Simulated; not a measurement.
All numbers below come from DFT PBE, scalar-relativistic, plane waves, PAW. Settings: cutoff 420 eV, Γ-centred meshes spaced at most about 0.3 Å⁻¹, and about 0.25 Å⁻¹ or finer for metals (2π included), Gaussian smearing. Collinear spin in cells that started with moments and kept them past the coarse steps, no spin elsewhere.

Each of these unrelaxed guesses is relaxed in cell and atoms within its symmetry. A guess keeps its type if space group and coordination stay and the shape of the cell changes little (axis ratios within about 15 %, angles within 6°); the volume may change.

1. Zn3F2

```cif
data_structure
_symmetry_space_group_name_H-M 'R-3m:H'
_symmetry_Int_Tables_number 166
_cell_length_a 3.4569
_cell_length_b 3.4569
_cell_length_c 15.9410
_cell_angle_alpha 90.000
_cell_angle_beta 90.000
_cell_angle_gamma 120.000
_cell_volume 164.98
loop_
_atom_site_label
_atom_site_type_symbol
_atom_site_symmetry_multiplicity
_atom_site_Wyckoff_symbol
_atom_site_fract_x
_atom_site_fract_y
_atom_site_fract_z
_atom_site_occupancy
Zn1 Zn 3 b 0.33333 0.66667 0.16667 1
Zn2 Zn 6 c 0.33333 0.66667 0.03979 1
F1 F 6 c 0.66667 0.33333 0.09849 1
```

2. LiAl4

```cif
data_structure
_symmetry_space_group_name_H-M 'R-3m:H'
_symmetry_Int_Tables_number 166
_cell_length_a 5.1978
_cell_length_b 5.1978
_cell_length_c 11.4894
_cell_angle_alpha 90.000
_cell_angle_beta 90.000
_cell_angle_gamma 120.000
_cell_volume 268.82
loop_
_atom_site_label
_atom_site_type_symbol
_atom_site_symmetry_multiplicity
_atom_site_Wyckoff_symbol
_atom_site_fract_x
_atom_site_fract_y
_atom_site_fract_z
_atom_site_occupancy
Li1 Li 3 b 0.33333 0.66667 0.16667 1
Al1 Al 9 d 0.16667 0.33333 0.83333 1
Al2 Al 3 a 0.00000 0.00000 0.00000 1
```

3. Li2NbO3 (collinear spin from parallel moments)

```cif
data_structure
_symmetry_space_group_name_H-M 'P-3m1'
_symmetry_Int_Tables_number 164
_cell_length_a 3.7104
_cell_length_b 3.7104
_cell_length_c 5.8728
_cell_angle_alpha 90.000
_cell_angle_beta 90.000
_cell_angle_gamma 120.000
_cell_volume 70.02
loop_
_atom_site_label
_atom_site_type_symbol
_atom_site_symmetry_multiplicity
_atom_site_Wyckoff_symbol
_atom_site_fract_x
_atom_site_fract_y
_atom_site_fract_z
_atom_site_occupancy
Li1 Li 2 d 0.66667 0.33333 0.75168 1
Nb1 Nb 1 a 0.00000 0.00000 0.00000 1
O1 O 2 d 0.66667 0.33333 0.35060 1
O2 O 1 b 0.00000 0.00000 0.50000 1
```

4. La2F3

```cif
data_structure
_symmetry_space_group_name_H-M 'P6/mmm'
_symmetry_Int_Tables_number 191
_cell_length_a 5.2702
_cell_length_b 5.2702
_cell_length_c 4.0962
_cell_angle_alpha 90.000
_cell_angle_beta 90.000
_cell_angle_gamma 120.000
_cell_volume 98.53
loop_
_atom_site_label
_atom_site_type_symbol
_atom_site_symmetry_multiplicity
_atom_site_Wyckoff_symbol
_atom_site_fract_x
_atom_site_fract_y
_atom_site_fract_z
_atom_site_occupancy
La1 La 2 c 0.33333 0.66667 0.00000 1
F1 F 2 d 0.33333 0.66667 0.50000 1
F2 F 1 b 0.00000 0.00000 0.50000 1
```

5. NaBeF3

```cif
data_structure
_symmetry_space_group_name_H-M 'P6_3/mmc'
_symmetry_Int_Tables_number 194
_cell_length_a 5.2007
_cell_length_b 5.2007
_cell_length_c 4.3686
_cell_angle_alpha 90.000
_cell_angle_beta 90.000
_cell_angle_gamma 120.000
_cell_volume 102.33
loop_
_atom_site_label
_atom_site_type_symbol
_atom_site_symmetry_multiplicity
_atom_site_Wyckoff_symbol
_atom_site_fract_x
_atom_site_fract_y
_atom_site_fract_z
_atom_site_occupancy
Na1 Na 2 d 0.33333 0.66667 0.75000 1
Be1 Be 2 a 0.00000 0.00000 0.00000 1
F1 F 6 h 0.83333 0.66667 0.75000 1
```

**Question.** Which keep their type?

**Answer.** Guesses 2, 4 and 5 keep their type.

| guess | kept | start group | end group | V start (Å³/atom) | V end | b/a and c/a, end over start | nearest neighbours start | nearest neighbours end |
| --- | --- | --- | --- | --- | --- | --- | --- | --- |
| 1 | no | R-3m | R-3m | 11.0 | 17.9 | 1.00, 2.38 | F 7, Zn 5/8 | F 3, Zn 6/9 |
| 2 | yes | R-3m | R-3m | 17.9 | 23.1 | 1.00, 1.08 | Al 6/8, Li 6 | Al 6/8, Li 6 |
| 3 | no | P-3m1 | P-3m1 | 11.7 | 8.7 | 1.00, 0.69 | Li 4, Nb 14, O 7/12 | Li 5, Nb 8, O 5/8 |
| 4 | yes | P6/mmm | P6/mmm | 19.7 | 30.1 | 1.00, 0.95 | F 2/6, La 2 | F 2/6, La 2 |
| 5 | yes | P6_3/mmc | P6_3/mmc | 10.2 | 10.5 | 1.00, 1.00 | Be 6, F 2, Na 12 | Be 6, F 2, Na 12 |

Neighbours count within 15 % of an atom's shortest distance; end groups are read at 0.02 Å (0.05 Å in metals).

No dispersion correction is applied, so the spacing and binding between layers, chains or molecules are poorly described (Zn3F2 R-3m). In La2F3 P6/mmm an odd number of electrons in the primitive cell allows no gap without spin; a larger cell or a magnetic state could open one. A magnetic state wasn't ruled out in cells without spin, among them La2F3 P6/mmm. Cells relaxed within their symmetry can be saddle points.

In counts of neighbours, a slash parts the counts of unlike sites.

Time and hardware: 5 of the runs behind this (PBE cell relaxation; inputs of 5 to 10 atoms) took 36 s to 6.6 min of wall time each (median 71 s), on one thread of various AMD EPYC and Intel Xeon processors. Launch command: `dft run input.yaml --threads 1 --pin off --max-ram 2560MiB --backend cpu --events-out ev --progress --plain --runs-dir out`. The hosts were shared, and the program was a development build.
